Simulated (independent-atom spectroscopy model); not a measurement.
# X-ray reflectivity of HfN / CeO₂ / Ag / La / Si

Calculated: specular X-ray reflectivity by Parratt recursion with Névot-Croce roughness and Henke factors; no beam divergence or background; θ is the grazing angle of incidence, not 2θ. Photon energy 8047.8 eV; layers from the top.

```
layer  density (g/cm³)  thickness (nm)  roughness of its top (nm)
  HfN            12.62            7.11                       0.65
 CeO₂             6.69            7.99                        0.2
   Ag             9.93            17.9                       0.71
   La             5.45            4.13                       0.71
   Si             2.33       substrate                       0.88
```

(θ (°), log₁₀ R): (0.080, -0.01), (0.110, -0.02), (0.140, -0.02), (0.170, -0.03), (0.200, -0.03), (0.230, -0.04), (0.260, -0.05), (0.290, -0.06), (0.320, -0.08), (0.350, -0.11), (0.380, -0.20), (0.410, -0.47), (0.440, -0.32), (0.470, -0.41), (0.500, -0.56), (0.530, -0.68), (0.560, -1.05), (0.590, -1.41), (0.620, -1.46), (0.650, -1.68), (0.680, -1.98), (0.710, -2.00), (0.740, -2.09), (0.770, -2.65), (0.800, -3.52), (0.830, -2.54), (0.860, -2.43), (0.890, -2.53), (0.920, -2.30), (0.950, -2.11), (0.980, -2.18), (1.010, -2.51), (1.040, -2.76), (1.070, -2.63), (1.100, -2.69), (1.130, -3.11), (1.160, -3.50), (1.190, -3.14), (1.220, -3.10), (1.250, -3.49), (1.280, -4.59), (1.310, -4.46), (1.340, -4.50), (1.370, -5.38), (1.400, -3.89), (1.430, -3.51), (1.460, -3.46), (1.490, -3.58), (1.520, -3.65), (1.550, -3.57)

The reflectivity stays below one half from 0.41° on. Away from its ends the grid shows 8 minima deeper than 0.02 in log₁₀ R, and log₁₀ R is -3.6 at 1.55°. Above the critical angle this step would barely resolve the fastest fringes.
